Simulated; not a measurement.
**TePt, one cell by several methods**

```
Te Pt
1.0
     4.11100   -0.04111   -0.04111
    -2.09110    3.58079   -0.01505
    -0.05446   -0.05446    5.44600
Te Pt
2 2
Direct
  0.33333 0.66667 0.25000
  0.66667 0.33333 0.75000
  0.00000 0.00000 0.00000
  0.00000 0.00000 0.50000
```

Atom numbers follow the list: Te1, Te2, Pt3, Pt4.

The geometry is COD entry 1523756, unchecked; take it as a test cell. The listed cell was then made from it by scaling, straining or moving an atom.

Spin–orbit coupling is left out, though it moves levels of the heavy atoms by tenths of an eV or more.

Methods: DFT, LDA, PAW with the program's default frozen-core files, scalar-relativistic; DFT, LDA, all-electron LAPW, scalar-relativistic.

For PAW: a Γ-centred 9×9×6 k mesh, Fermi–Dirac smearing of 0.05 eV, cutoff 420 eV, no spin polarisation; the PAW files were made with PBE, and the program remakes their frozen cores for this functional. LAPW targets a basis error of 1 meV/atom. The runs share mesh, smearing and spin set-up. Plane-wave (PAW) pressures include the program's estimate of the Pulay term.

Stress and pressure are positive in compression.

The change that made this cell: equal xy, yz and zx engineering shear strains of -2 %.

PAW results:

| quantity | PAW |
| --- | --- |
| pressure (GPa) | 8.74 |
| stress xx (GPa) | 9.01 |
| stress yy (GPa) | 8.97 |
| stress zz (GPa) | 8.25 |
| stress yz (GPa) | 0.53 |
| stress xz (GPa) | 0.55 |
| stress xy (GPa) | 0.62 |
| force on Te1, x (eV/Å) | -0.086 |

Question: What does LAPW (all electrons) give for the same quantities?

Answer: 
| quantity | LAPW |
| --- | --- |
| pressure (GPa) | 8.77 |
| stress xx (GPa) | 9.04 |
| stress yy (GPa) | 9.00 |
| stress zz (GPa) | 8.27 |
| stress yz (GPa) | 0.53 |
| stress xz (GPa) | 0.55 |
| stress xy (GPa) | 0.62 |
| force on Te1, x (eV/Å) | -0.086 |

Of two timed runs behind this (inputs of 4 atoms), the shorter took 40 s of wall time and the longer 6.8 min, on one thread of Arm Neoverse V2. Launch command: `dft run input.yaml --threads 1 --pin off --max-ram 4096MiB --backend cpu --events-out ev --progress --plain --runs-dir out`. The hosts were shared, so the times are rough. The program was a development build.
